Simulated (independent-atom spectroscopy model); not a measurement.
Calculated: angle-resolved photoelectron peak ratio of a uniform film on a substrate, with effective attenuation lengths from TPP-2M inelastic mean free paths (nominal band gaps) corrected for elastic scattering by the single-scattering albedo, Dirac-Hartree-Slater cross sections, magic-angle geometry in the dipole approximation. Angles are from the surface normal. Film PbS (7.1 g/cm³) on Si (2.33 g/cm³), photon energy 1253.6 eV, peaks Pb 4f7/2 (film) and Si 2s (substrate).

Attenuation lengths: 1.93 nm for the film peak in the film, 1.91 nm for the substrate peak in the film and 2.33 nm in the substrate.

**Question.** The model is R = R∞·[1 − exp(−d/(L_f cos θ))]/exp(−d/(L_s cos θ)), with L_f and L_s the lengths of the film and substrate peaks in the film, and R∞ = 4.383 the ratio of the two bulk signals. How thick is the film?

| emission angle (°) | film/substrate ratio |
| --- | --- |
| 0 | 4.69 |
| 10 | 4.80 |
| 20 | 5.13 |
| 30 | 5.78 |
| 40 | 6.96 |
| 45 | 7.90 |
| 50 | 9.24 |
| 55 | 11.2 |

**Answer.** d = 1.4 nm. At normal emission 1 − exp(−d/L_f) = 0.515 and exp(−d/L_s) = 0.481, which gives R ≈ 4.69.
